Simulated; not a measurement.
A relaxation computed with an electronic-structure code, from input to last step.

```yaml
crystal:
  lattice:
    - [4.0823362639, 0.0, 0.0]
    - [0.0, 4.0823362639, 0.0]
    - [0.0, 0.0, 6.2288352163]
  atoms:
    - { symbol: Sc, position: [0.0, 0.5, 0.7] }
    - { symbol: Sc, position: [0.5, 0.0, 0.3] }
    - { symbol: Al, position: [0.0, 0.0, 0.0] }
    - { symbol: Al, position: [0.5, 0.5, 0.0] }
    - { symbol: Al, position: [0.0, 0.5, 0.27] }
    - { symbol: Al, position: [0.5, 0.0, 0.73] }
basis:
  ecutwfc: 420
kpoints:
  mp_grid: { grid: [4, 4, 4] }
hamiltonian:
  xc: pbe
scf:
  occupations: { method: gaussian, width: 0.1 }
  lower_state_search: "off"
output:
  forces: true
  stress: true
  eigenvalues: true
relax:
  adjacent_minimum: "off"
  f_tol: 0.04
  max_steps: 70
  cell: { stress_tol: 0.4 }
```

```bash
dft run input.yaml --threads 1 --pin off --max-ram 2560MiB --backend cpu --events-out ev --progress --plain --runs-dir out
```

Theory: DFT PBE, scalar-relativistic, plane waves, PAW.

Of 8 frames 7 are shown, positions in Å and forces in eV/Å; the SCF threshold varies from step to step. Steps run on the plane waves of an earlier cell, with a Pulay correction in the pressure. The basis is chosen afresh for the last frame, the zero of the energies, and at times for earlier ones too; energy and pressure step there, also at an unchanged geometry. Here that happened at step 6 (-2 meV/atom, 0.1 GPa); the frames before carry an error of that size.

```xyz
6
Lattice="4.0823 0.0000 0.0000 0.0000 4.0823 0.0000 0.0000 0.0000 6.2288" Properties=species:S:1:pos:R:3:forces:R:3 pbc="T T T" step=1 free_energy_over_end_meV_per_atom=171.57 pressure_GPa=12.22
Sc    0.0000    2.0412    4.3602    0.0000    0.0000   -1.0147
Sc    2.0412    0.0000    1.8687    0.0000    0.0000    1.0147
Al    0.0000    0.0000    0.0000    0.0000    0.0000    0.0000
Al    2.0412    2.0412    0.0000    0.0000    0.0000    0.0000
Al    0.0000    2.0412    1.6818    0.0000    0.0000   -0.1838
Al    2.0412    0.0000    4.5470    0.0000    0.0000    0.1838
6
Lattice="4.1401 0.0000 0.0000 0.0000 4.1401 0.0000 0.0000 0.0000 6.5358" Properties=species:S:1:pos:R:3:forces:R:3 pbc="T T T" step=2 free_energy_over_end_meV_per_atom=60.01 pressure_GPa=3.53
Sc    0.0000    2.0701    4.4897    0.0000    0.0000   -0.3582
Sc    2.0701    0.0000    2.0461    0.0000    0.0000    0.3582
Al    0.0000    0.0000    0.0000    0.0000    0.0000    0.0000
Al    2.0701    2.0701    0.0000    0.0000    0.0000    0.0000
Al    0.0000    2.0701    1.7218    0.0000    0.0000   -0.0829
Al    2.0701    0.0000    4.8139    0.0000    0.0000    0.0829
6
Lattice="4.0918 0.0000 0.0000 0.0000 4.0918 0.0000 0.0000 0.0000 6.8397" Properties=species:S:1:pos:R:3:forces:R:3 pbc="T T T" step=3 free_energy_over_end_meV_per_atom=16.25 pressure_GPa=0.54
Sc    0.0000    2.0459    4.6238    0.0000    0.0000   -0.2246
Sc    2.0459    0.0000    2.2159    0.0000    0.0000    0.2246
Al    0.0000    0.0000    0.0000    0.0000    0.0000    0.0000
Al    2.0459    2.0459    0.0000    0.0000    0.0000    0.0000
Al    0.0000    2.0459    1.7885    0.0000    0.0000    0.0365
Al    2.0459    0.0000    5.0512    0.0000    0.0000   -0.0365
6
Lattice="3.9862 0.0000 0.0000 0.0000 3.9862 0.0000 0.0000 0.0000 7.1499" Properties=species:S:1:pos:R:3:forces:R:3 pbc="T T T" step=4 free_energy_over_end_meV_per_atom=4.22 pressure_GPa=0.27
Sc    0.0000    1.9931    4.7262    0.0000    0.0000    0.1482
Sc    1.9931    0.0000    2.4236    0.0000    0.0000   -0.1482
Al    0.0000    0.0000    0.0000    0.0000    0.0000    0.0000
Al    1.9931    1.9931    0.0000    0.0000    0.0000    0.0000
Al    0.0000    1.9931    1.8742    0.0000    0.0000   -0.0363
Al    1.9931    0.0000    5.2757    0.0000    0.0000    0.0363
6
Lattice="4.0215 0.0000 0.0000 0.0000 4.0215 0.0000 0.0000 0.0000 7.0689" Properties=species:S:1:pos:R:3:forces:R:3 pbc="T T T" step=5 free_energy_over_end_meV_per_atom=2.13 pressure_GPa=-0.09
Sc    0.0000    2.0108    4.7112    0.0000    0.0000   -0.0083
Sc    2.0108    0.0000    2.3577    0.0000    0.0000    0.0083
Al    0.0000    0.0000    0.0000    0.0000    0.0000    0.0000
Al    2.0108    2.0108    0.0000    0.0000    0.0000    0.0000
Al    0.0000    2.0108    1.8524    0.0000    0.0000   -0.0010
Al    2.0108    0.0000    5.2165    0.0000    0.0000    0.0010
6
Lattice="4.0215 0.0000 0.0000 0.0000 4.0215 0.0000 0.0000 0.0000 7.0689" Properties=species:S:1:pos:R:3:forces:R:3 pbc="T T T" step=6 free_energy_over_end_meV_per_atom=0.12 pressure_GPa=0.03
Sc    0.0000    2.0108    4.7112    0.0000    0.0000   -0.0069
Sc    2.0108    0.0000    2.3577    0.0000    0.0000    0.0069
Al    0.0000    0.0000    0.0000    0.0000    0.0000    0.0000
Al    2.0108    2.0108    0.0000    0.0000    0.0000    0.0000
Al    0.0000    2.0108    1.8524    0.0000    0.0000   -0.0024
Al    2.0108    0.0000    5.2165    0.0000    0.0000    0.0024
6
Lattice="4.0148 0.0000 0.0000 0.0000 4.0148 0.0000 0.0000 0.0000 7.0908" Properties=species:S:1:pos:R:3:forces:R:3 pbc="T T T" step=8 free_energy_over_end_meV_per_atom=0.00 pressure_GPa=0.02
Sc    0.0000    2.0074    4.7218    0.0000    0.0000    0.0000
Sc    2.0074    0.0000    2.3690    0.0000    0.0000    0.0000
Al    0.0000    0.0000    0.0000    0.0000    0.0000    0.0000
Al    2.0074    2.0074    0.0000    0.0000    0.0000    0.0000
Al    0.0000    2.0074    1.8585    0.0000    0.0000   -0.0040
Al    2.0074    0.0000    5.2323    0.0000    0.0000    0.0040
```

The start puts this composition into another compound's structure type, which needn't suit it. At the end the space group is P4/nmm (tolerance 0.05 Å).

It took 38 s on 1 thread of Intel(R) Xeon(R) Platinum 8259CL CPU @ 2.50GHz (Skylake/Cascade Lake), with other jobs on the host, peak memory 0.44 GiB.

The k mesh is coarse.